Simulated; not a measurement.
BeS (rock salt), relaxed and computed with several functionals (plane waves, PAW).

| functional | a (Å) | gap (eV) | ΔH_f (eV/atom) | B₀ by P(V) fit (GPa) | electron conductivity mass (mₑ) |
|---|---|---|---|---|---|
| PBEsol | … | … | … | … | … |
| r²SCAN | 4.634 | 1.33 | -0.60 | 111 | 0.37 |
| PBE | 4.629 | 0.97 | -0.51 | 107 | 0.38 |

What belongs in the gaps?


- PBEsol, a (Å): 4.590
- PBEsol, gap (eV): 0.94
- PBEsol, ΔH_f (eV/atom): -0.61
- PBEsol, B₀ by P(V) fit (GPa): 114
- PBEsol, electron conductivity mass (mₑ): 0.38

Typed or built starts, not in the databases checked: BeS, rock salt. Unstable at this level: BeS, rock salt with PBEsol. All cells were relaxed under the symmetry of their starts (and spin orders); stability against distortions was not tested throughout.

Potentials: the earlier of the program's two PAW sets. The files were generated under PBE; for other functionals the program regenerates the frozen cores, and for LDA and PBEsol the local potential too.

The program is a plane-wave DFT code.

Formation energies count from the lowest solids of the elements computed at the same level, not from gases.
